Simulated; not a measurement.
TiO2:
Space group Pbcn (No. 60); a = 4.579 Å, b = 5.574 Å, c = 4.923 Å, α = 90.00°, β = 90.00°, γ = 90.00°

| atom | site | symmetry | x | y | z |
|---|---|---|---|---|---|
| Ti | 4c | .2. | 0.0000 | 0.1774 | 0.7500 |
| O | 8d | 1 | 0.2289 | 0.1195 | 0.4190 |

Relaxed at zero pressure with PBE in a plane-wave PAW code.

### Question
The volume is raised by 9 % and shape and atoms relax at that volume. What pressure results, and how do the axes share the change?

### Answer
-12.5 GPa; a 2.1 %, b 5.0 %, c 1.6 %; the energy rises by 42 meV/atom.

### Question
The gap sampled on the k-mesh is 2.62 eV before. And after?

### Answer
2.54 eV.

### Question
Give the new structure.

### Answer

Space group Pbcn (No. 60); a = 4.6771 Å, b = 5.8518 Å, c = 5.0042 Å, α = β = γ = 90.00°

```json
[
 {"atom": "Ti", "site": "4c", "symmetry": ".2.", "x": "0.0000", "y": "0.1866", "z": "0.7500"},
 {"atom": "O", "site": "8d", "symmetry": "1", "x": "0.2306", "y": "0.1268", "z": "0.4203"}
]
```

The phase is kept; no other phase was compared at this pressure.

This is a known high-pressure phase of the composition, computed here at zero temperature, first at zero pressure and then under tension. Symmetry was held in the PBE relaxation; whether a distortion lowers the energy is not shown. No spin polarisation was allowed.

Potentials: the later of the program's two PAW sets.
